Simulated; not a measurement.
## Property card for TiSi

TiSi:
```
TiSi
1.0
    0.00000     2.54666     2.54666
    2.54666     0.00000     2.54666
    2.54666     2.54666     0.00000
Si Ti
1 1
Direct
  0.00000   0.00000   0.00000
  0.50000   0.50000   0.50000
```

Space group Fm-3m (No. 225), rock salt; conventional cell a = 5.0933 Å, b = 5.0933 Å, c = 5.0933 Å, α = 90.00°, β = 90.00°, γ = 90.00°.

Method: PBE (plane waves, PAW). Geometry: relaxed at this level of theory. Other levels are named where they apply.

Cell and energy:

Volume per atom: 16.52 Å³
Density: 3.82 g/cm³
Formation energy from the elements (no fitted shifts): -0.44 eV/atom

Electronic structure:

* **Electronic character**: metallic (no gap)
* **Density of states at the Fermi level**: 0.24 states/eV per atom (mean over ±0.08 eV)

Mechanics:

Bulk modulus (Birch–Murnaghan fit): 114 GPa
Pressure derivative B′: 3.9

The cell is a constructed one: a structure type filled with these elements; neither database checked (COD, Materials Project) lists it. COD files the formula under space group No. 25, so this cell is another polymorph or a model. Whether it is the stable phase at ambient conditions was not checked. The cell was relaxed with PBE under the symmetry of its start; its stability against distortions is not shown here. No spin polarisation was allowed. The references are the lowest solids computed at this level, not always the standard phases.

Potentials: the later of the program's two PAW sets.
